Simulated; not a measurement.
## Zone-centre phonons of ScSi2 at 8 GPa: input and output

Level of theory: DFT PBE, scalar-relativistic, plane waves, PAW.

It can be run as:
```bash
dft run input.yaml --threads 1 --pin off --backend cpu --events-out ev --progress --plain --runs-dir out  # memory cap (--max-ram) not shown
```

Input (bare energies are in eV):
```yaml
crystal:
  lattice:
    - [3.9601673515, 0.0, 0.0]
    - [-1.9800836757, 3.4296055296, 0.0]
    - [0.0, 0.0, 3.4754988362]
  atoms:
    - { symbol: Sc, position: [0.0, 0.0, 0.0] }
    - { symbol: Si, position: [0.3333333333, 0.6666666667, 0.5] }
    - { symbol: Si, position: [0.6666666667, 0.3333333333, 0.5] }
basis:
  ecutwfc: 420
kpoints:
  mp_grid: { grid: [12, 12, 12] }
hamiltonian:
  xc: pbe
scf:
  occupations: { method: fermi_dirac, width: 0.15 }
output:
  eigenvalues: true
phonons:
  method: dfpt
  eigenvectors: true
```

The end of the output:
```
--- Phonons (Γ-DFPT): 4 representative perturbations + reference, on 301 of 1728 k-points (Σ response iterations 12) ---
  k mesh reduced under 4 symmetry operations, with k and −k counted as one. Each operation leaves every solved displacement unchanged or reverses it
  ASR residual: 2.399e-3 → 0.000e0 eV/Å²; symmetrization residual: 2.129e-6 eV/Å²
  ASR residual per site (eV/Å²): 2.40e-3 9.90e-6 9.90e-6
  Γ frequencies (cm⁻¹): 0.00 0.00 0.00 150.58 223.48 223.48 306.35 484.39 484.39
  non-analytic LO–TO correction: not included (Born effective charges unavailable; polar crystals: no LO–TO splitting at Γ)
```

In a metal, frequencies and elastic constants depend on the k mesh and the smearing, soft modes and shear constants most. Other phases may be more stable at this pressure.

Time and hardware: the PBE phonon run behind this took 42 s (wall time) on one thread (processor not recorded). The program was a development build.
